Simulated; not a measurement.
KZnF₃:
```
CELL_PARAMETERS angstrom
      3.97331     0.00000     0.00000
      0.00000     3.97331     0.00000
      0.00000     0.00000     3.97331
ATOMIC_POSITIONS crystal
  K  0.00000 0.00000 0.00000
  Zn 0.50000 0.50000 0.50000
  F  0.50000 0.50000 0.00000
  F  0.00000 0.50000 0.50000
  F  0.50000 0.00000 0.50000
```

Tensor components refer to the Cartesian frame of this cell.

**Question.** Give the high-frequency dielectric tensor and the Born effective charge tensors of the independent atoms from DFPT, plane-wave PAW LDA.

**Answer.** 
ε∞:
```
2.46  0.00  0.00
0.00  2.46  0.00
0.00  0.00  2.46
```
Z* of atom 1 (K), rows: field, columns: displacement, in e:
```
1.21  0.00  0.00
0.00  1.21  0.00
0.00  0.00  1.21
```
Z* of atom 2 (Zn), rows: field, columns: displacement, in e:
```
2.29  0.00  0.00
0.00  2.29  0.00
0.00  0.00  2.29
```
Z* of atom 3 (F), rows: field, columns: displacement, in e:
```
-0.90   0.00   0.00
 0.00  -0.90   0.00
 0.00   0.00  -1.70
```

Space group Pm-3m (cubic perovskite). Symmetry was held in the LDA relaxation; phonons on a q-mesh show no instability.

Potentials: the later of the program's two PAW sets.
